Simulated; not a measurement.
An input:

Input:
```yaml
crystal:
  lattice:
    - [-1.466947162, 1.466947162, 5.9522720071]
    - [1.466947162, -1.466947162, 5.9522720071]
    - [1.466947162, 1.466947162, -5.9522720071]
  atoms:
    - { symbol: Ti, position: [0.3283157025, 0.3283157025, 0.0] }
    - { symbol: Ti, position: [0.6716842975, 0.6716842975, 0.0] }
    - { symbol: Ag, position: [0.0, 0.0, 0.0] }
kpoints:
  mp_grid: { grid: [19, 19, 19] }
  band_path:
    path:
      - [[0.0, 0.0, 0.0], [0.0, 0.0, 0.5], [0.25, 0.25, 0.25], [0.0, 0.5, 0.0], [0.0, 0.0, 0.0], [0.5, 0.5, -0.5], [0.265184602, 0.734815398, -0.265184602]]  # Γ-X-P-N-Γ-M-S
      - [[-0.265184602, 0.265184602, 0.265184602], [0.0, 0.0, 0.0]]  # S_0-Γ
      - [[0.0, 0.0, 0.5], [-0.0303692039, 0.0303692039, 0.5]]  # X-R
      - [[0.5, 0.5, -0.0303692039], [0.5, 0.5, -0.5]]  # G-M
    npoints: 12
hamiltonian:
  xc: r2scan
  pseudopotentials: { kind: paw }
scf:
  n_extra_bands: 8
  convergence: { dr2_threshold: 0.0000000001 }
  occupations: { method: gaussian, width: 0.1 }
checkpoint: { write: metal.run }
output:
  forces: true
  stress: true
  eigenvalues: true
  cutoff_correction: 700 eV
  dos:
    e_range: [-15.0, 12.0]
    de: 0.05
    nscf_kmesh: { grid: [30, 30, 30] }
    projected: { site_lists: { cell: [Ag, Ti] } }
```

**Question.** How many symmetry operations and irreducible k-points will the run report?

**Answer.** 16 operations, 550 of 6859 k-points.

**Question.** With a cutoff of 500 eV, how many plane waves at Γ?

**Answer.** 1313.

It took about 3 core-minutes (a rough figure) on shared server cores.

Space group I4/mmm (MoSi2 or CaC2 type). The first step of the workflow began from a Materials Project structure, measured or hypothetical; the Crystallography Open Database copy checked does not list it. With Ti and Ag taken as one species the sites lie close to a body-centred tetragonal lattice with a smaller cell, so it may be an ordered model of a mixed-site phase. Its standing as an ambient phase is unchecked. Symmetry was held in the r²SCAN relaxation; its stability against distortions is not shown here. No spin polarisation was allowed.

Potentials: the later of the program's two PAW sets.

The program is a plane-wave DFT code.
